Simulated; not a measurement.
# ThGe3 (TiAl3-type structure)

Level of theory: DFT, PBE, scalar-relativistic, no spin polarisation; plane waves to 420 eV with PAW datasets, 12×12×12 k-mesh, Gaussian smearing of 0.05 eV. The datasets are the program's generated set soft_2.

```yaml
crystal:
  lattice:
    - [-2.12261, 2.12261, 4.87392]
    - [2.12261, -2.12261, 4.87392]
    - [2.12261, 2.12261, -4.87392]
  atoms:
    - { symbol: Th, position: [0.00000, 0.00000, 0.00000] }
    - { symbol: Ge, position: [0.50000, 0.50000, 0.00000] }
    - { symbol: Ge, position: [0.75000, 0.25000, 0.50000] }
    - { symbol: Ge, position: [0.25000, 0.75000, 0.50000] }
```

The cell came from substitution into a structure type; whether the compound takes it is for experiment to say.

The run above is the reference. The same cell was run again with other input settings; several of them aren't fit for production, so the rows show the settings' effect and aren't properties of the material.

| keys changed | outcome | ΔE (meV/atom) | P (GPa) | gap on the mesh (eV) | cell moment (μB) | largest force component (eV/Å) | SCF iterations | rough core-seconds | new warnings |
| --- | --- | --- | --- | --- | --- | --- | --- | --- | --- |
| none (reference) | converged | 0.0 | -0.1 | metal | – | 0.000 | – | – | – |
| kpoints.mp_grid.grid: [12, 12, 12] → [18, 18, 18] | converged | -0.2 | -0.1 | metal | – | 0.000 | 7 | 80 | – |
| hamiltonian.xc: "pbe" → "rpbe" | converged | – | 1.6 | metal | – | 0.000 | 7 | 28 | – |
| scf.algorithm: "density_mixing" | converged | 0.0 | -0.1 | metal | – | 0.000 | 7 | 26 | – |
| basis.xc_grid: 3 | converged | 0.0 | -0.1 | metal | – | 0.000 | 7 | 27 | – |

ΔE is the energy with the smearing extrapolated to zero. It is left out where the change alters the Hamiltonian or the spin treatment. The varied runs start from atomic densities (corrected by the program's trained start where that serves), with the default search for lower states unless a row changes it.

Question: What happens with these changes: basis.ecutwfc: 420 → "200 eV"; basis.ecutrho_ratio: 4 → 8?

Answer: outcome converged, ΔE (meV/atom) 6910.2, P (GPa) 1.3, gap on the mesh (eV) metal, largest force component (eV/Å) 0.000, SCF iterations 8, rough core-seconds 11, new warnings cutoff below recommended.

Question: What happens with these changes: kpoints.mp_grid.grid: [12, 12, 12] → [10, 10, 10]?

Answer: outcome converged, ΔE (meV/atom) -0.3, P (GPa) -0.2, gap on the mesh (eV) metal, largest force component (eV/Å) 0.000, SCF iterations 7, rough core-seconds 17.

Changing scf.algorithm only steers the path to self-consistency, so the energy stays within 0.5 meV/atom.

3 further runs (cut off, refused for memory, with changed atoms or starts, or in doubt) are left out.

Of the reference: Scalar-relativistic only: spin–orbit splittings of the heavy atoms' levels are missing.

Hardware used for the timed runs behind this: 2 threads of Arm Neoverse V1. The hosts were shared, and the program was a development build.
